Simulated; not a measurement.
With plane-wave PAW PBE, La$_{2}$WN$_{4}$ in the tetragonal phase (I4/mmm; W on 2a, La on 4e, N on 4c, N on 4e) relaxes to a = 3.996 Å, c = 12.752 Å. W has 6 nearest neighbours from 2.00 Å (octahedral). Its formation energy from the elements is -1.10 eV/atom, with no fitted shifts.

Electronic character: metallic (no gap). The magnetic state found is non-magnetic (starting moments vanished).

An equation-of-state fit gives a bulk modulus of 190 GPa.

The start of the workflow was typed in or built on a structure type; neither database checked (COD, Materials Project) lists it. Its standing as an ambient phase is unchecked. Symmetry was held in the PBE relaxation; whether a distortion lowers the energy is not shown. The workflow began spin-polarised and lost its moments. The cell computed holds one magnetic atom, so no antiferromagnetic order was within reach. The references are the lowest solids computed at this level, not always the standard phases (solids in place of the gases). Spin–orbit coupling is left out wherever it is not named.

Potentials: the earlier of the program's two PAW sets.
